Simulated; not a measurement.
AlGe₂N in space group R3m (No. 160; Al on 3a, N on 3a, Ge on 3a, Ge on 3a), plane-wave PAW PBE, all energies at zero smearing, with the estimated change up to a 700 eV cutoff added, with one set of potentials and settings (totals compare only within such a set). Cell of 4 atoms (1 Al, 1 N, 2 Ge): -9510.298 eV.

```
element             reference phase  E (eV/atom)
-------  --------------------------  -----------
Al       Fm-3m, 1 atoms in the cell    -537.5055
N         Pa-3, 8 atoms in the cell    -384.0342
Ge       Fd-3m, 2 atoms in the cell   -4294.9907
```

Formation energy per atom, worked out: (-9510.298 − 1×(-537.5055) − 1×(-384.0342) − 2×(-4294.9907))/4 = 0.306 eV/atom (29 kJ per mol of atoms), at 0 K, without zero-point energy or fitted corrections.

The start of the workflow was typed in or built on a structure type; neither database checked (COD, Materials Project) lists it. Its standing as an ambient phase is unchecked. Symmetry was held in the PBE relaxation; its stability against distortions is not shown here. The volume moved by 20 % from the start of the relaxation. Its formation energy is positive at this level, so the cell may be metastable or incomplete. The references are the lowest solids computed at this level, not always the standard phases (solids in place of the gases).

Potentials: the earlier of the program's two PAW sets.
